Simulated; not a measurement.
**Is this AlIr3 structure a true minimum?**

The structure comes from a generated guess, relaxed at this level; another structure or a mixture of phases may lie lower.

Theory: DFT PBE, scalar-relativistic, plane waves, PAW. Settings: cutoff 420 eV, Γ-centred mesh 12×12×6 on the computed 4-atom cell, Gaussian smearing of 0.10 eV; no spin polarisation.

The cell below (4 atoms, space group P4/mmm (No. 123)) is relaxed within its symmetry.

```cif
data_structure
_symmetry_space_group_name_H-M 'P 1'
_symmetry_Int_Tables_number 1
_cell_length_a 2.7661
_cell_length_b 2.7661
_cell_length_c 7.4759
_cell_angle_alpha 90.000
_cell_angle_beta 90.000
_cell_angle_gamma 90.000
_cell_volume 57.20
loop_
_atom_site_label
_atom_site_type_symbol
_atom_site_fract_x
_atom_site_fract_y
_atom_site_fract_z
_atom_site_occupancy
Al1 Al 0.00000 0.00000 0.00000 1
Ir1 Ir 0.50000 0.50000 0.75570 1
Ir2 Ir 0.00000 0.00000 0.50000 1
Ir3 Ir 0.50000 0.50000 0.24430 1
```

For the test a repeat of it with 8 atoms (edges 2.77, 5.53, 7.48 Å) was strained at random (σ = 1.5 % a component), the atoms were moved at random (σ = 0.10 Å), and all was relaxed again on a coarse 8×4×4 mesh (in the run’s order of axes) with 0.20 eV smearing, with no symmetry imposed.

Spin–orbit coupling, which can matter for Ir, is left out.

**Question.** Is the structure stable against such a distortion?

**Answer.** It returns, within 1 meV/atom of the unmoved cell on that mesh and with the same symmetry when read at 0.1 Å. So it is stable against the distortions that fit this cell and that this random move excites. Modes that don't fit the cell aren't tested.

Wall times, where recorded: PBE single point (8 atoms), 8.1 s; PBE cell relaxation (2 runs, 4 to 8 atoms), 22 s to 2.5 min each. They ran on one thread of Intel Xeon 6975P-C (Granite Rapids). Launch command: `dft run input.yaml --threads 1 --pin off --max-ram 2560MiB --backend cpu --events-out ev --progress --plain --runs-dir out`. Each time covers all that its run computed. The hosts were shared, and the program was a development build.
